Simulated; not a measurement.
SnTe (rock salt)

```
SnTe
1.0
    0.00000     3.20458     3.20458
    3.20458     0.00000     3.20458
    3.20458     3.20458     0.00000
Te Sn
1 1
Cartesian
  0.00000   0.00000   0.00000
  3.20458   3.20458   3.20458
```

A phonon eigenvector at Γ is frozen into this cell: atom i moves by Q times the vector below, so Q is the largest atomic displacement, in Å. The cell is held. It is one choice among 3 degenerate patterns.

```
atom      x      y       z
----  -----  -----  ------
Te1   0.000  0.000  -0.930
Sn2   0.000  0.000   1.000
```

All values below come from PBE (plane waves to 420 eV, PAW, scalar-relativistic). k mesh 13×13×13 (Γ-centred), Fermi-Dirac smearing 0.05 eV. Energies are smeared free energies. SnTe was relaxed with its symmetry unable to fall. Spin-orbit coupling is left out, though Te is heavy. The zero of ΔE is the undisplaced structure.

Problem. Predict the ΔE (meV/cell) and −dE/dQ from forces (eV/Å) at Q (Å) = -0.092, -0.073, 0.018, 0.055, 0.073, 0.110.

Solution. 
```csv
Q (Å),ΔE (meV/cell),−dE/dQ from forces (eV/Å)
-0.092,1.4,0.123
-0.073,-0.1,0.047
0.018,-0.1,0.012
0.055,-0.5,-0.004
0.073,-0.1,-0.047
0.110,4.7,-0.234
```

(A displaced cell: forces are minus the slopes of the energy, force constants its curvatures, and phonons follow from these.)
